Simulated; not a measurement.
With the unnamed program at the r²SCAN level (PAW), Ba2HfO4 in the tetragonal phase (I4/mmm; Ba on 4e, Hf on 2a, O on 4c, O on 4e) relaxes to a = 4.166 Å, c = 13.482 Å. Hf has 6 nearest neighbours from 2.08 Å (octahedral). Against the elements it lies at -3.40 eV/atom, with no fitted shifts.

The Kohn–Sham gap is 3.84 eV (indirect). The screened hybrid HSE06 puts the gap at 4.85 eV. Gap from r²SCAN with spin–orbit coupling: 3.83 eV. The electron mass is 0.48, 0.48, 0.74 mₑ (principal values). The hole mass is 0.85, 1.9, 3.4 mₑ (principal values).

An equation-of-state fit gives a bulk modulus of 117 GPa. Bader charges are Ba +1.54, Hf +2.65, O -1.45 to -1.42 e.

The first step of the workflow began from a Materials Project structure, measured or hypothetical; the Crystallography Open Database copy checked does not list it. Whether it is the stable phase at ambient conditions was not checked. Symmetry was held in the r²SCAN relaxation; its stability against distortions is not shown here. No spin polarisation was allowed. The references are the lowest solids computed at this level, not always the standard phases (solids in place of the gases). Scalar-relativistic: spin–orbit coupling is off unless named, which matters more the heavier the elements.

Potentials: the later of the program's two PAW sets.
